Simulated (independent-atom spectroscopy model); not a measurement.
Angle-resolved photoemission from 0.33 nm LiF on SrTiO₃

Calculated: angle-resolved photoelectron peak ratio of a uniform film on a substrate, with effective attenuation lengths from TPP-2M inelastic mean free paths (nominal band gaps) corrected for elastic scattering by the single-scattering albedo, Dirac-Hartree-Slater cross sections, magic-angle geometry in the dipole approximation. Angles are from the surface normal. Film LiF (2.6 g/cm³) on SrTiO₃ (5.12 g/cm³), photon energy 1486.7 eV, peaks F 1s (film) and O 1s (substrate).

Attenuation lengths: 2.95 nm for the film peak in the film, 3.43 nm for the substrate peak in the film and 1.58 nm in the substrate.

The ratio is R = R∞·[1 − exp(−d/(L_f cos θ))]/exp(−d/(L_s cos θ)), with L_f and L_s the first two lengths and R∞ = 3.394 the ratio of the bulk signals, which holds the third.

```
emission angle (°)  film/substrate ratio
                 0                 0.395
                10                 0.401
                20                 0.422
                30                 0.459
                40                 0.522
                45                 0.569
                50                 0.629
                55                 0.711
```
